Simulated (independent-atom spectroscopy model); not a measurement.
## X-ray reflectivity of ZrN / ZrO₂ / InP

Simulated: specular X-ray reflectivity by Parratt recursion with Névot-Croce roughness and Henke factors; no beam divergence or background; θ is the grazing angle of incidence, not 2θ. Photon energy 6930.3 eV; layers from the top.

```
layer  density (g/cm³)  thickness (nm)  roughness of its top (nm)
  ZrN             6.56            13.9                       0.22
 ZrO₂             5.09            7.91                       0.83
  InP             4.81       substrate                       0.14
```

(θ (°), log₁₀ R): (0.100, -0.01), (0.150, -0.02), (0.200, -0.03), (0.250, -0.04), (0.300, -0.06), (0.350, -0.10), (0.400, -0.27), (0.450, -0.66), (0.500, -1.12), (0.550, -1.60), (0.600, -1.75), (0.650, -1.69), (0.700, -1.80), (0.750, -2.08), (0.800, -2.42), (0.850, -2.51), (0.900, -2.50), (0.950, -2.56), (1.000, -2.66), (1.050, -2.73), (1.100, -2.84), (1.150, -3.04), (1.200, -3.22), (1.250, -3.21), (1.300, -3.13), (1.350, -3.17), (1.400, -3.33), (1.450, -3.51), (1.500, -3.56), (1.550, -3.56), (1.600, -3.62), (1.650, -3.72), (1.700, -3.74), (1.750, -3.73), (1.800, -3.79), (1.850, -3.95), (1.900, -4.07), (1.950, -4.04), (2.000, -4.00), (2.050, -4.06)

The reflectivity stays below one half from 0.45° on. Away from its ends the grid shows 3 minima deeper than 0.02 in log₁₀ R, and log₁₀ R is -4.1 at 2.05°.
